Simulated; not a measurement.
Consider the following.

Relaxed Mg2Si (antifluorite type, space group Fm-3m):

```yaml
crystal:
  lattice:
    - [0.00000, 6.36442, 6.36442]
    - [3.18221, 0.00000, 3.18221]
    - [3.18221, 3.18221, 0.00000]
  atoms:
    - { symbol: Si, position: [0.00000, 0.00000, 0.00000] }
    - { symbol: Si, position: [0.50000, 0.00000, 0.00000] }
    - { symbol: Mg, position: [0.12500, 0.25000, 0.25000] }
    - { symbol: Mg, position: [0.62500, 0.25000, 0.25000] }
    - { symbol: Mg, position: [0.37500, 0.75000, 0.75000] }
    - { symbol: Mg, position: [0.87500, 0.75000, 0.75000] }
```

Scan: atom 5 (Mg, nearest neighbour Si at 2.756 Å; its periodic images, 4.5 Å or more away, move with it) is displaced towards the nearest neighbour, direction (0.577, 0.577, 0.577) in Cartesian axes, by s. The other atoms stay.

Calculation: PBE (plane waves to 420 eV, PAW, scalar-relativistic). k mesh 7×7×7 (Γ-centred), Fermi-Dirac smearing 0.05 eV. The energy includes the smearing's −TS. Mg2Si was relaxed with its symmetry unable to fall. The PAW data are the program's earlier set. ΔE is measured from the undisplaced structure.

The scan covers s from -0.280 to 0.280 Å in 11 points.

Q: Is this a single well or a double well?

A: A single well with its minimum at or next to zero displacement.

Q: Is the energy the same for displacements of ±0.280 Å, and if not, which side lies higher?

A: Not even: the positive side lies higher at ±0.280 Å. With its periodic images moving along, the atom's site symmetry in this cell is 3m.

Q: What is the energy change at s = 0.280 Å?

A: 200.4 meV/cell.

Q: What force acts on the atom along the line at s = -0.280 Å?

A: 0.864 eV/Å.

Q: What is the force constant k = d²E/ds² of this move at s = 0?

A: 4.14 eV/Å².

(A displaced cell: forces are minus the slopes of the energy, force constants its curvatures, and phonons follow from these.)
